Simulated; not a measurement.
From formation energies to a reaction energy: NaB

Method: DFT PBE, scalar-relativistic, plane waves, PAW. All cells share a 420 eV cutoff and Γ-centred k meshes spaced at most about 0.3 Å⁻¹ (about 0.25 or finer for metals, 2π included). No spin polarisation.

The zero of energy is the elements' standard structures at the same level; no fitted shifts are applied.

Temperature and zero-point effects are left out.

A trial structure of NaB (reached from: random cell; relaxed: space group P6/mmm (No. 191), a = 3.117 Å, c = 7.576 Å) has a formation energy of 0.271 eV/atom. It holds B–B nets (shortest 1.80 Å). At its composition the lowest mixture among the elements and 3 reference phases computed alike (others may be missing) consists of these:

| phase | source | ΔE_f (eV/atom) |
| --- | --- | --- |
| Na (solid) | element | -0.001 |
| Na3B20 (Cmmm) | Materials Project | -0.060 |

The lowest database cell of Na (-0.001) lies slightly below the reference, hence the non-zero entry.

**Question.** Write the balanced decomposition and find its energy per atom, per formula unit and per mole of formula units.

**Answer.** Balancing Na and B gives 20 NaB → 17 Na + Na3B20. The left side holds 40 atoms, and the products take 17/40 (Na) and 23/40 (Na3B20) of them. The mixture therefore lies at 17/40 × (-0.001) + 23/40 × (-0.060) = -0.035 eV/atom. The reaction energy is -0.035 − (0.271) = -0.306 eV/atom. Times 2 atoms that is -0.612 eV per NaB, and times 96.485 it is -59 kJ per mole of NaB. Decomposition is downhill, so the trial structure is unstable against this mixture.
